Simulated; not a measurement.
Monolayer Bi (flat square-type, P4/mmm in the vacuum cell, 1 atoms) under equal strain ε along x and y, atoms relaxed, plane-wave PAW PBE. Strained cells keep size and symmetry, so buckling is not allowed; words on stability below refer to the unstrained layer.

```json
[
 {"ε (%)": "-4", "tension xx (N/m)": "?"},
 {"ε (%)": "-2", "tension xx (N/m)": "-1.38"},
 {"ε (%)": "0", "tension xx (N/m)": "0.00"},
 {"ε (%)": "2", "tension xx (N/m)": "1.08"},
 {"ε (%)": "4", "tension xx (N/m)": "1.89"}
]
```

Question: Fit the shown tensions and predict the withheld one.

Answer: A parabola gives σ = 0.00 + 61.6ε + (-356)ε² N/m, whose slope estimates C11 + C12. At ε = -0.04 that is -3.03 N/m. The run itself gave -3.14 N/m.

The layer was typed in or built on a layer type; whether it exists free-standing was not checked. It is flat by the symmetry kept. The cell was relaxed with PBE under the symmetry of its start; its stability against distortions is not shown here. Scalar-relativistic: spin–orbit coupling is off unless named, which matters more the heavier the elements.

Potentials: the later of the program's two PAW sets.
